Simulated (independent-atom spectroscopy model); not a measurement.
## X-ray reflectivity of TaN / BN / Al / Nb / SiC

Calculated: specular X-ray reflectivity by Parratt recursion with Névot-Croce roughness and Henke factors; no beam divergence or background; θ is the grazing angle of incidence, not 2θ. Photon energy 10000 eV; layers from the top.

| layer | density (g/cm³) | thickness (nm) | roughness of its top (nm) |
| --- | --- | --- | --- |
| TaN | 13.77 | 1.67 | 0.56 |
| BN | 1.79 | 45.8 | 0.44 |
| Al | 2.39 | 3.31 | 0.77 |
| Nb | 7.99 | 2.61 | 0.49 |
| SiC | 3.21 | substrate | 0.31 |

```
θ (°)  log₁₀ R
 0.06    -0.03
 0.07    -0.04
 0.08    -0.04
 0.09    -0.05
  0.1    -0.06
 0.11    -0.06
 0.12    -0.07
 0.13    -0.08
 0.14    -0.10
 0.15    -0.12
 0.16    -0.18
 0.17    -0.07
 0.18    -0.15
 0.19    -0.28
  0.2    -0.11
 0.21    -0.13
 0.22    -0.29
 0.23    -0.63
 0.24    -2.23
 0.25    -0.63
 0.26    -0.44
 0.27    -0.50
 0.28    -0.76
 0.29    -1.70
  0.3    -1.43
 0.31    -0.78
 0.32    -0.65
 0.33    -0.73
 0.34    -1.04
 0.35    -2.00
 0.36    -1.67
 0.37    -1.03
 0.38    -0.86
 0.39    -0.90
  0.4    -1.16
 0.41    -1.83
 0.42    -2.18
 0.43    -1.35
 0.44    -1.08
 0.45    -1.05
 0.46    -1.22
 0.47    -1.66
 0.48    -2.56
 0.49    -1.77
  0.5    -1.34
 0.51    -1.22
 0.52    -1.28
 0.53    -1.56
 0.54    -2.21
 0.55    -2.34
 0.56    -1.69
 0.57    -1.43
 0.58    -1.39
 0.59    -1.53
  0.6    -1.93
 0.61    -2.64
 0.62    -2.17
 0.63    -1.71
 0.64    -1.55
 0.65    -1.58
```

The reflectivity stays below one half from 0.23° on. Away from its ends the grid shows 9 minima deeper than 0.02 in log₁₀ R, and log₁₀ R is -1.6 at 0.65°.
